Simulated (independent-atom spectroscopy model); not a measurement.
Calculated for a thin film: kinematic factor at the mean atomic weight, Rutherford cross section in the laboratory frame with L'Ecuyer screening, area = atoms × cross section. Energy loss, isotope splitting and nuclear resonances are left out, resolution is ideal, and atoms about as light as the ion give no peak. Conditions: 2 MeV ⁴He ions, scattering angle 150°.

Task: Which composition gives this spectrum?

```
energy (keV)  relative intensity
         770                13.3
        1523                41.0
        1690               100.0
```

In this model the signal per atom, relative to the largest, is 0.0379 for the peak at 770, 0.410 for the peak at 1523, 1.00 for the peak at 1690.

A. Y₂Mn₂O₇
B. Y₂Mn₃O₁₄
C. Y₂Mn₃O₈
D. Y₂Mn₄O₇

Result: A. Assignments: 770 O, 1523 Mn, 1690 Y. Intensity over signal per atom gives O 13.3/0.0379 ≈ 350, Mn 41.0/0.410 ≈ 100, Y 100.0/1.00 ≈ 100, in the ratio 7 : 2 : 2.
